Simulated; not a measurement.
Q: AgI in space group P6_3mc (No. 186; Ag on 2a, Ag on 2b, I on 2a, I on 2b) is relaxed with DFT-r²SCAN+D4 with PAW potentials. What lattice parameters of the conventional cell result?

A: a = 4.473 Å, c = 14.969 Å.

Q: Give the free coordinates with the occupied sites.

A: In one choice of origin and axes:

| atom | site | symmetry | x | y | z |
|---|---|---|---|---|---|
| Ag | 2a | 3m. | 0.0000 | 0.0000 | 0.3230 |
| Ag | 2b | 3m. | 0.6667 | 0.3333 | 0.4271 |
| I | 2a | 3m. | 0.0000 | 0.0000 | 0.0145 |
| I | 2b | 3m. | 0.6667 | 0.3333 | 0.2354 |

Q: Is it a metal or does it have a gap at this level?

A: A gap of 1.97 eV, direct.

The first step of the workflow began from a Materials Project structure, measured or hypothetical. Its sites differ from those of the usual phase in this space group: another stacking or structure type. The r²SCAN+D4 relaxation kept the symmetry of its start; whether a distortion lowers the energy is not shown. No spin polarisation was allowed. Spin–orbit coupling is left out wherever it is not named.

Potentials: the later of the program's two PAW sets.
